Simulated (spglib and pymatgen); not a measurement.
Film: ZrSe2, P-3m1 (No. 164), a = b = 3.8112 Å, c = 6.3999 Å, α = β = 90.00°, γ = 120.00°.

Substrate: TiO2, P4₂/mnm (No. 136), a = b = 4.5998 Å, c = 2.9592 Å, α = β = γ = 90.00°; face (110).

Question: Find a small coincidence cell for low-index faces of ZrSe2 on TiO2 (110), and its misfit.

Answer: Several could match; the one computed here: lattice matching after Zur and McGill, cells up to 250 Å², about 3 % in length and 1 % in angle, strain as put on the film; geometry alone, chemistry at the interface ignored.

```csv
film face,film meshes,substrate meshes,area (Å²),side 1 (Å),side 2 (Å),angle (°),strain 1 (%),strain 2 (%)
(001),8,5,96.3,6.51,14.80,90.0,-1.5,-2.9
(100),4,5,96.3,6.51,14.80,90.0,+1.6,-2.9
(110),4,9,173.3,6.51,26.63,90.0,+1.6,+0.9
(012),none,–,–,–,–,–,–,–
```

TiO2: Structure: Materials Project mp-2657, relaxed with DFT.

Coordinates from mp-2076 of the Materials Project (computed, not measured). (spglib and pymatgen; tolerance 0.01 Å.)
